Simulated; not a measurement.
The computed numbers are results of PBE, scalar-relativistic (no spin polarisation) in a plane-wave PAW code at 600 eV, 8×8×8 k-mesh, Gaussian smearing of 0.05 eV. The datasets are the program's generated set soft_2.

The calculation on XSi, where X is one element, gave:

```
Space group                                           : Cmcm (No. 63)
Conventional cell                                     : a = 4.739 Å, b = 11.731 Å, c = 4.098 Å, α = 90.00°, β = 90.00°, γ = 90.00°
Volume                                                : 28.48 Å³/atom
Band gap                                              : zero (metallic)
Density of states at the Fermi level                  : 0.72 states/(eV·atom)
Bader charges                                         : X 1.16; Si -1.16 e
f electrons (orthogonalised atomic orbitals)          : X 0.39
Formation energy from the elements (0 K, uncorrected) : -0.58 eV/atom
Bulk modulus (Birch–Murnaghan)                        : 56 GPa
Pressure derivative B0′                               : 5.0
```

Sites: X on 4c, Si on 4c.

Problem. Which element is X?
A. Ac
B. Ra
C. Th
D. Fr

Solution. A. X is Ac, so the compound is AcSi.

The cell came from substitution into a structure type; whether the compound takes it is for experiment to say.

These numbers lack spin–orbit coupling.

Wall times with 4 atoms in the input, where recorded: PBE fixed-volume relaxation (7 runs), 69 to 83 s each; PBE single point, 2 min. They ran on 2 threads of Arm Neoverse V1. Launch command: `dft run input.yaml --threads 2 --pin off --max-ram 3072MiB --backend cpu --events-out ev --progress --plain --runs-dir out`. Each time covers all that its run computed. The hosts were shared, and the program was a development build.
